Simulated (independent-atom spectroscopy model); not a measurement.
# Photoelectron survey of Cu₂Sb

Material: Cu₂Sb, density 8.514 g/cm³ (from a cell in the Crystallography Open Database). Simulated without chemical shifts from Dirac-Slater cross sections, dipole angular factors and TPP-2M paths; analyser transmission is flat. The TPP-2M gap parameter is set to 0, which shortens the paths if the solid is an insulator. Listed are full shells bound by more than 14 eV, with kinetic energy above 150 eV and area above 1 % of the strongest (a doublet is listed only if both partners pass the cuts on binding and kinetic energy, and then whole if its stronger partner passes 1 %); Auger lines and the 2s levels of N, O and F are left out, and shallow levels are bands in real solids.

Conditions: photon energy 1253.6 eV, 60° between source and analyser.

Peaks as binding energy (eV) (assignment, relative intensity): 32.1 (Sb 4d5/2, 13.9), 33.3 (Sb 4d3/2, 9.7), 75.1 (Cu 3p3/2, 23.7), 77.3 (Cu 3p1/2, 12.2), 95.6 (Sb 4p, 18.7), 122.5 (Cu 3s, 12.7), 153.2 (Sb 4s, 5.3), 528.2 (Sb 3d5/2, 84.8), 537.5 (Sb 3d3/2, 57.8), 766.4 (Sb 3p3/2, 33.1), 812.7 (Sb 3p1/2, 14.6), 932.7 (Cu 2p3/2, 100.0), 940.0 (Sb 3s, 8.7), 952.3 (Cu 2p1/2, 49.4), 1096.7 (Cu 2s, 20.4).

Q: How do the shares of the listed intensity compare with the atomic fractions?

A: Sb: 53.0 % of the intensity, 33.3 % of the atoms; Cu: 47.0 % of the intensity, 66.7 % of the atoms. Subshell cross sections and mean free paths differ from peak to peak.
